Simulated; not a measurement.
Input:

Input:
```yaml
crystal:
  lattice:
    - [2.7565863849, 1.5915158914, 4.8444605504]
    - [-2.7565863849, 1.5915158914, 4.8444605504]
    - [0.0, -3.1830317827, 4.8444605504]
  atoms:
    - { symbol: In, position: [0.642577863, 0.642577863, 0.642577863] }
    - { symbol: In, position: [0.357422137, 0.357422137, 0.357422137] }
    - { symbol: In, position: [0.857422137, 0.857422137, 0.857422137] }
    - { symbol: In, position: [0.142577863, 0.142577863, 0.142577863] }
    - { symbol: O, position: [0.0458595021, 0.75, 0.4541404979] }
    - { symbol: O, position: [0.9541404979, 0.25, 0.5458595021] }
    - { symbol: O, position: [0.4541404979, 0.0458595021, 0.75] }
    - { symbol: O, position: [0.5458595021, 0.9541404979, 0.25] }
    - { symbol: O, position: [0.75, 0.4541404979, 0.0458595021] }
    - { symbol: O, position: [0.25, 0.5458595021, 0.9541404979] }
kpoints:
  mp_grid: { grid: [6, 6, 6] }
basis: { xc_grid: 2 }
hamiltonian:
  xc: pbesol
  pseudopotentials: { paw: { folder: ./paw }, kind: paw }
scf:
  occupations: { method: gaussian, width: 0.01 }
relax:
  f_tol: 0.002
  max_steps: 60
  cell: { stress_tol: 0.015 }
output: { eigenvalues: true }
```

Output (shortened):

```
Pseudopotential: In, paw, valence charge 13
Pseudopotential: O, paw, valence charge 6
Functional definition: PBEsol
Crystal: 10 atoms, lattice volume = 127.520 Å³
Basis set: ecut = 420 eV, 2489 PW (Γ), exchange–correlation on 80×80×80 points (8 copies of the dense FFT grid, shifted against one another)
Bands: 54, of which v1, the nominal top of the filled ones, is band 44 counted from 1 (43 counted from 0)
Symmetry: 12 space group operations
Space group: R-3c (ITA 167), of the structure as read, at distance tolerance 5.0e-5 Å
k-points: 32 of 216
SCF iter   1: F=—  HF=-25468.759361 eV  |F-HF|=—  |Δ(HF+E_count)|=         —  Δρ=6.25e-2  dr2=3.21e0  ethr=3.10e-3  ⟨swp⟩=6.1  Hψ=6608  notcnv=0  defer=1
preconditioner: auto → Resta (q_TF=auto, 2.565 Å⁻¹)
SCF iter   2: F=—  HF=-25468.103015 eV  |F-HF|=—  |Δ(HF+E_count)|=   6.56e-1  Δρ=3.08e-2  dr2=9.04e-1  ethr=3.10e-3  ⟨swp⟩=3.0  Hψ=2825  notcnv=0  defer=151
SCF iter   3: F=—  HF=-25467.856702 eV  |F-HF|=—  |Δ(HF+E_count)|=   2.46e-1  Δρ=4.66e-3  dr2=3.06e-2  ethr=1.03e-3  ⟨swp⟩=3.0  Hψ=3013  notcnv=0  defer=151
SCF iter   4: F=—  HF=-25467.858223 eV  |F-HF|=—  |Δ(HF+E_count)|=   1.52e-3  Δρ=1.32e-3  dr2=2.58e-3  ethr=3.48e-5  ⟨swp⟩=3.0  Hψ=3068  notcnv=0  defer=151
SCF iter   5: F=—  HF=-25467.859720 eV  |F-HF|=—  |Δ(HF+E_count)|=   1.50e-3  Δρ=2.01e-4  dr2=7.30e-5  ethr=2.93e-6  ⟨swp⟩=2.0  Hψ=2304  notcnv=0  defer=151
SCF iter   6: F=—  HF=-25467.859789 eV  |F-HF|=—  |Δ(HF+E_count)|=   6.86e-5  Δρ=5.64e-5  dr2=4.01e-6  ethr=8.30e-8  ⟨swp⟩=2.0  Hψ=3015  notcnv=0  defer=151
SCF iter   7: F=—  HF=-25467.859790 eV  |F-HF|=—  |Δ(HF+E_count)|=   1.52e-6  Δρ=1.86e-5  dr2=3.70e-7  ethr=4.56e-9  ⟨swp⟩=2.0  Hψ=2955  notcnv=0  defer=151
SCF iter   8: F=-25467.859791 eV  HF=-25467.859791 eV  |F-HF|=1.15e-8  |Δ(HF+E_count)|=   1.37e-7  Δρ=3.67e-6  dr2=1.73e-8  ethr=1.14e-10  ⟨swp⟩=10.3  Hψ=8192  notcnv=0
SCF 1 converged in 8 iterations: F = -25467.859791 eV  dr2 = 1.73e-8
relax step   1: F+E_penalty+E_count = -25467.85979058 eV  Δ(F+E_penalty+E_count) = +0.000e0 eV  max|allowed force component| = 2.429e-3 eV/Å  Δτ_max = 0.0000 Å  P = -0.018 GPa  Ω = 127.520 Å³  (8 SCF iters, dr2 threshold 1.00e-7 eV, accepted)
Crystal: 10 atoms, lattice volume = 127.505 Å³
iter 1 solved again at ethr=3.26e-9 eV; its pass at ethr=3.10e-3 eV (dr2=2.87e-6 eV) is discarded
SCF iter   1: F=—  HF=-25467.859823 eV  |F-HF|=—  |Δ(HF+E_count)|=         —  Δρ=6.47e-5  dr2=3.10e-6  ethr=3.26e-9  ⟨swp⟩=2.2  Hψ=6816  notcnv=0
preconditioner: auto → Resta (q_TF=auto, 2.565 Å⁻¹)
SCF iter   2: F=—  HF=-25467.859826 eV  |F-HF|=—  |Δ(HF+E_count)|=   3.54e-6  Δρ=2.77e-5  dr2=4.85e-7  ethr=3.26e-9  ⟨swp⟩=2.0  Hψ=2367  notcnv=0
SCF iter   3: F=—  HF=-25467.859826 eV  |F-HF|=—  |Δ(HF+E_count)|=   1.03e-7  Δρ=5.35e-6  dr2=3.32e-8  ethr=5.52e-10  ⟨swp⟩=2.0  Hψ=2385  notcnv=0
SCF iter   4: F=—  HF=-25467.859826 eV  |F-HF|=—  |Δ(HF+E_count)|=   1.20e-8  Δρ=4.41e-6  dr2=1.83e-8  ethr=3.77e-11  ⟨swp⟩=2.0  Hψ=3112  notcnv=0
SCF iter   5: F=-25467.859826 eV  HF=-25467.859826 eV  |F-HF|=2.40e-10  |Δ(HF+E_count)|=   4.01e-9  Δρ=5.89e-7  dr2=7.96e-10  ethr=1.57e-12  ⟨swp⟩=3.0  Hψ=6896  notcnv=0
SCF 2 converged in 5 iterations: F = -25467.859826 eV  dr2 = 7.96e-10
relax step   2: F+E_penalty+E_count = -25467.85982607 eV  Δ(F+E_penalty+E_count) = -3.549e-5 eV  max|allowed force component| = 1.892e-3 eV/Å  Δτ_max = 0.0003 Å  P = +0.002 GPa  Ω = 127.505 Å³  energy of the carried Pulay correction = +3.433e-5 eV  (5 SCF …
Crystal: 10 atoms, lattice volume = 127.505 Å³
iter 1 solved again at ethr=7.21e-9 eV; its pass at ethr=3.10e-3 eV (dr2=6.34e-6 eV) is discarded
SCF iter   1: F=—  HF=-25467.859771 eV  |F-HF|=—  |Δ(HF+E_count)|=         —  Δρ=1.52e-6  dr2=1.09e-9  ethr=7.21e-9  ⟨swp⟩=4.0  Hψ=13055  notcnv=0
preconditioner: auto → Resta (q_TF=auto, 2.565 Å⁻¹)
SCF iter   2: F=—  HF=-25467.859775 eV  |F-HF|=—  |Δ(HF+E_count)|=   4.52e-6  Δρ=7.44e-7  dr2=5.24e-10  ethr=1.24e-12  ⟨swp⟩=2.8  Hψ=3808  notcnv=0
SCF iter   3: F=—  HF=-25467.859775 eV  |F-HF|=—  |Δ(HF+E_count)|=  3.17e-10  Δρ=3.72e-7  dr2=1.52e-10  ethr=1.00e-12  ⟨swp⟩=2.4  Hψ=2298  notcnv=0
SCF iter   4: F=—  HF=-25467.859775 eV  |F-HF|=—  |Δ(HF+E_count)|=  2.55e-11  Δρ=9.34e-8  dr2=9.86e-12  ethr=1.00e-12  ⟨swp⟩=1.0  Hψ=1728  notcnv=0
SCF iter   5: F=-25467.859775 eV  HF=-25467.859775 eV  |F-HF|=7.28e-12  |Δ(HF+E_count)|=  2.91e-11  Δρ=1.94e-8  dr2=4.41e-13  ethr=1.00e-12  ⟨swp⟩=5.0  Hψ=6639  notcnv=0
SCF 3 converged in 5 iterations: F = -25467.859775 eV  dr2 = 4.41e-13
relax step   3: F+E_penalty+E_count = -25467.85977517 eV  Δ(F+E_penalty+E_count) = +5.091e-5 eV  max|allowed force component| = 1.897e-3 eV/Å  Δτ_max = 0.0000 Å  P = +0.001 GPa  Ω = 127.505 Å³  stress off target by 4.75e-3 GPa  SCF on the basis re-selected at …
basis re-selected at this cell: Δ(F+E_penalty+E_count) = +5.091e-5 eV, ΔP =  0.000 GPa vs the last step
the relaxation is at rest under the 12 symmetry operations that the run kept from its start: a minimum is not shown …
SCF converged after 5 iterations
Stability not checked: this state was not tested for a lower state beside it, because too few of the mixer's solves of this state at the end of the SCF gave a …
Free energy (F): -25467.859775 eV
Harris-Foulkes:  -25467.859775 eV  (|F-HF|=7.28e-12)
Internal energy: -25467.859775 eV  (E = F + TS)
E sigma→0 (E₀):  -25467.859775 eV
Fermi energy:    9.285247 eV
--- Per-component energies (eV) ---
  E_band       = 20.690193
  E_kinetic    = 1891.020706
  E_local      = -5620.640537  (includes V_loc(G=0)·N_el)
  E_nonlocal   = 1640.241040
  E_hartree    = 2198.618827
  E_xc         = -984.003450
  E_vxc        = -895.541378  (∫ρ·V_xc dr)
  E_paw        = -17510.953636  (= ΣΔE_a)
  E_vpaw       = -1391.632049  (= ΣTr[D̂ρ^β])
  E_aug_tail   = 0.004768  (compensation charges beyond the density's cutoff)
  E_ewald      = -7083.302835
  E_core_change = 1.155341  (= ΣΔE_core)
  E_smearing   =  0.000000  (= −TS)
  E_closure    = 0.000000  (closes the sum)
  Σ components = -25467.859775   (vs F -25467.859775, Δ=0.00e0)
  [band-id]    e_kinetic+e_local+e_nonlocal+2·e_hartree+e_vxc+e_vpaw+e_augmentation_tail = 20.690205   (vs E_band 20.690193, Δ=1.19e-5)
--- Forces (eV/Å), atoms counted from 1 ---
  atom   1  In     0.00000000     0.00000000     0.00034787
  atom   2  In     0.00000000     0.00000000    -0.00034787
  atom   3  In     0.00000000     0.00000000    -0.00034787
  atom   4  In     0.00000000     0.00000000     0.00034787
  atom   5  O      0.00094834     0.00164258     0.00000000
  atom   6  O     -0.00094834    -0.00164258     0.00000000
  atom   7  O     -0.00189669     0.00000000     0.00000000
  atom   8  O      0.00189669     0.00000000     0.00000000
  atom   9  O      0.00094834    -0.00164258     0.00000000
  atom  10  O     -0.00094834     0.00164258     0.00000000
  max |Σ_I F_I| component: 8.02e-18 eV/Å
--- Stress (GPa, compression-positive) ---
       -0.000459       0.000000       0.000000
        0.000000      -0.000459       0.000000
        0.000000       0.000000       0.004752
  P = ⅓ Tr σ = 0.0013 GPa (0.013 kbar)
--- Band table (eV; the first three rows and the last of 32) ---
  k-point 0: bands = ["-8.8054", "-7.8987", "-7.8987", "-7.6856", "-7.6856", "-7.5983", "-3.5383", "-3.5383", "-3.3857", "-3.3805", "-3.3805", "-3.2506", "-3.2259", "-3.2259", "-3.1825", "-3.1825", "-3.1284", "-3.1284", "-3.0129", "-3.0102", "-3.0102", …
  k-point 1: bands = ["-8.7278", "-7.8898", "-7.8837", "-7.7560", "-7.7021", "-7.6239", "-3.5218", "-3.5077", "-3.4091", "-3.3888", "-3.3594", "-3.2682", "-3.2143", "-3.2095", "-3.2020", "-3.1859", "-3.1399", "-3.1262", "-3.0338", "-3.0078", "-3.0063", …
  k-point 2: bands = ["-8.5167", "-7.9568", "-7.8567", "-7.8395", "-7.7467", "-7.6883", "-3.4992", "-3.4594", "-3.4045", "-3.3809", "-3.3345", "-3.2889", "-3.2530", "-3.2318", "-3.1936", "-3.1845", "-3.1328", "-3.1099", "-3.0726", "-3.0087", "-3.0013", …
  k-point 31: bands = ["-8.2403", "-8.2403", "-7.7946", "-7.7946", "-7.7946", "-7.7946", "-3.4357", "-3.4357", "-3.4191", "-3.4191", "-3.4191", "-3.4191", "-3.2487", "-3.2487", "-3.2487", "-3.2487", "-3.0261", "-3.0261", "-3.0261", "-3.0261", "-2.9074", …
--- Relaxed structure (2 steps of the walk, 2 accepted, 1 SCFs on fresh bases) ---
  F+E_penalty+E_count = -25467.85977517 eV   max|allowed force component| = 1.897e-3 eV/Å   (the final SCF, on the basis selected at the relaxed cell)
  cell:  # Å, volume = 127.5052 Å³
    - [2.7563581324797553, 1.5913841097868686, 4.844690137719337]
    - [-2.7563581324797553, 1.5913841097868686, 4.844690137719337]
    - [0.0, -3.1827682195237346, 4.844690137735761]
  atoms:
    - { symbol: In, position: [0.642554811754942, 0.642554811754942, 0.642554811754942] }
    - { symbol: In, position: [0.35744518824505794, 0.35744518824505794, 0.3574451882450579] }
    - { symbol: In, position: [0.857445188245058, 0.857445188245058, 0.8574451882450581] }
    - { symbol: In, position: [0.14255481175494208, 0.14255481175494208, 0.1425548117549421] }
    - { symbol: O, position: [0.04579813209169464, 0.75, 0.4542018679083054] }
    - { symbol: O, position: [0.9542018679083052, 0.25, 0.5457981320916947] }
    - { symbol: O, position: [0.4542018679083053, 0.04579813209169464, 0.7500000000000001] }
    - { symbol: O, position: [0.5457981320916946, 0.9542018679083052, 0.25000000000000006] }
    - { symbol: O, position: [0.7499999999999999, 0.4542018679083052, 0.04579813209169459] }
    - { symbol: O, position: [0.2500000000000002, 0.5457981320916948, 0.9542018679083055] }
```

Cost: around 40 core-seconds (rough) on shared cores.

The first step of the workflow began from a Materials Project structure, measured or hypothetical; the Crystallography Open Database files this formula in space group No. 167, but the cells were not matched. It is not the phase usual at ambient conditions (space group No. 206). Symmetry was held in the PBEsol relaxation; whether a distortion lowers the energy is not shown. Spin–orbit coupling is left out wherever it is not named.

Potentials: the earlier of the program's two PAW sets. The files were generated under PBE; for other functionals the program regenerates the frozen cores, and for LDA and PBEsol the local potential too.

The program is a plane-wave DFT code.
